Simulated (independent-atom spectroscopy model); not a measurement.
Gd₂MnCoO₆: electron-excited X-ray lines

Material: Gd₂MnCoO₆, density 7.663 g/cm³ (from a DFT-relaxed cell). Line intensities are computed for a thin foil, without absorption or detector efficiency. Only a fixed set of main lines is modelled (Kα, Kβ; from Sc Lℓ, Lη, Lα, Lβ1-4,6,15, Lγ1-3; from Gd Mα and Mβ, which are rough), and Siegbahn partners within 80 eV are merged at their weighted mean. Lines under 0.5 % are left out.

Conditions: 100 keV beam, spectrum up to 10 keV.

```tsv
energy (keV)	assignment	relative intensity
0.525	O Kα1,2	100.0
0.556	Mn Lℓ	2.8
0.568	Mn Lη	0.82
0.637	Mn Lα1,2	21.0
0.648	Mn Lβ1	6.5
0.678	Co Lℓ	2.3
0.693	Co Lη	0.62
0.720	Mn Lβ3,4	1.3
0.776	Co Lα1,2	26.7
0.791	Co Lβ1	7.6
0.866	Co Lβ3,4	1.5
1.185	Gd Mα1,2	34.8
1.217	Gd Mβ	13.9
5.362	Gd Lℓ	2.2
5.895	Mn Kα1,2	29.6
6.050	Gd Lη	0.64
6.054	Gd Lα1,2	53.7
6.490	Mn Kβ1,3	4.0
6.687	Gd Lβ4	4.6
6.713	Gd Lβ1	23.8
6.832	Gd Lβ3	6.5
6.867	Gd Lβ6	0.52
6.925	Co Kα1,2	28.2
7.102	Gd Lβ2,15	9.1
7.649	Co Kβ1,3	3.8
7.790	Gd Lγ1	4.2
8.098	Gd Lγ2,3	2.7
```

Task: How do the shares of the listed intensity compare with the atomic fractions?

Result: Gd: 39.8 % of the intensity, 20.0 % of the atoms; O: 25.4 % of the intensity, 60.0 % of the atoms; Co: 18.0 % of the intensity, 10.0 % of the atoms; Mn: 16.8 % of the intensity, 10.0 % of the atoms. Ionisation cross sections and fluorescence yields differ from line to line.
